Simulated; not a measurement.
A relaxed structure of AlP. Method: PBEsol (plane waves to 420 eV, PAW, scalar-relativistic).

```
CELL_PARAMETERS angstrom
      3.58094     0.00000     0.00000
     -1.79047     3.10119     0.00000
      0.00000     0.00000     5.72190
ATOMIC_POSITIONS crystal
  Al 0.00000 0.00000 0.50000
  Al 0.00000 0.00000 0.00000
  P  0.66667 0.33333 0.25000
  P  0.33333 0.66667 0.75000
```

Find the space group and the Wyckoff positions (tolerance 0.01 Å).

Space group P6₃/mmc (No. 194); a = b = 3.581 Å, c = 5.722 Å, α = β = 90.00°, γ = 120.00°

| atom | site | symmetry | x | y | z |
|---|---|---|---|---|---|
| Al | 2a | -3m. | 0.0000 | 0.0000 | 0.0000 |
| P | 2d | -6m2 | 0.6667 | 0.3333 | 0.2500 |

This is the NiAs type.

Give the shortest distances between elements (the closest pairs, up to four, under 3.6 Å).

Al–P 2.51 Å; Al–Al 2.86 Å; P–P 3.53 Å.

The volume per atom is 15.89 Å³ and the band gap comes out as zero (metallic). The density of states at the Fermi level is about 0.20 states/eV/atom (0.05 eV Fermi–Dirac broadening, 15×15×8 k-mesh).

No spin polarisation in the result.

The run could not lose the symmetry of its start.

It was reached from a disturbed copy of a Amm2 (No. 38) cell, against which it lies -0.24 eV/atom.

The relaxed structure has the type that AlP is known to take under pressure; here it was relaxed at zero pressure, from a generated start.
